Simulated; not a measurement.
**Data sheet: GaNi$_{3}$ (DFT)**

GaNi₃:
```yaml
crystal:
  lattice:
    - [3.58484, 0.00000, 0.00000]
    - [0.00000, 3.58484, 0.00000]
    - [0.00000, 0.00000, 3.58484]
  atoms:
    - { symbol: Ga, position: [0.00000, 0.00000, 0.00000] }
    - { symbol: Ni, position: [0.50000, 0.00000, 0.50000] }
    - { symbol: Ni, position: [0.00000, 0.50000, 0.50000] }
    - { symbol: Ni, position: [0.50000, 0.50000, 0.00000] }
```
The run is spin-polarised; directions of the spins, atom by atom: 0 0 0 0.

Space group Pm-3m (No. 221), Cu3Au type; conventional cell a = b = c = 3.585 Å, α = β = γ = 90.00°.

Method: DFT-PBE with PAW potentials. Geometry: relaxed at this level of theory. Other levels are named where they apply.

### Cell and energy

```json
{
  "volume_per_atom": "11.52 Å³",
  "density": "8.86 g/cm³",
  "Formation energy from the elements (no fitted shifts)": "-0.28 eV/atom"
}
```

### Electronic structure

```json
{
  "electronic_character": "metallic (no gap)",
  "Density of states at the Fermi level": "0.83 states/eV per atom (mean over ±0.08 eV)"
}
```

### Magnetism

```json
{
  "magnetic_order": "ferromagnetic",
  "net_moment": "0.20 μB per atom"
}
```

The workflow started from a Materials Project entry (that database holds measured and hypothetical structures alike); the Crystallography Open Database copy checked does not list it. Its standing as an ambient phase is unchecked. The cell was relaxed with PBE under the symmetry of its start; its stability against distortions is not shown here. The final state is ferromagnetic, the only order run, not a proven ground state. The references are the lowest solids computed at this level, not always the standard phases. Spin–orbit coupling is left out wherever it is not named.

Potentials: the later of the program's two PAW sets.
